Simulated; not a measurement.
ZrSeS:
Space group P3m1 (No. 156); a = b = 3.738 Å, c = 6.106 Å, α = β = 90.00°, γ = 120.00°

```csv
atom,site,symmetry,x,y,z
Zr,1a,3m.,0.0000,0.0000,0.0127
Se,1c,3m.,0.6667,0.3333,0.7480
S,1b,3m.,0.3333,0.6667,0.2392
```

Relaxed with r²SCAN+D4.

Decompose the optical modes at the zone centre into irreducible representations, and say which are infrared and Raman allowed.

Point group 3m: Γ_opt = 2A1 + 2E. Infrared: A1, E. Raman: A1, E.

Assign frequencies (DFPT, r²SCAN+D4 (plane waves, PAW); without the LO–TO term).

E 122, E 223, A1 233, A1 311 cm⁻¹.

The first step of the workflow began from a Materials Project structure, measured or hypothetical; the Crystallography Open Database copy checked does not list it. With Se and S taken as one species the cell has the higher symmetry P-3m1, so it may be an ordered model of a mixed-site phase. Its standing as an ambient phase is unchecked. The r²SCAN+D4 relaxation kept the symmetry of its start; whether a distortion lowers the energy is not shown. No spin polarisation was allowed.

Potentials: the later of the program's two PAW sets.
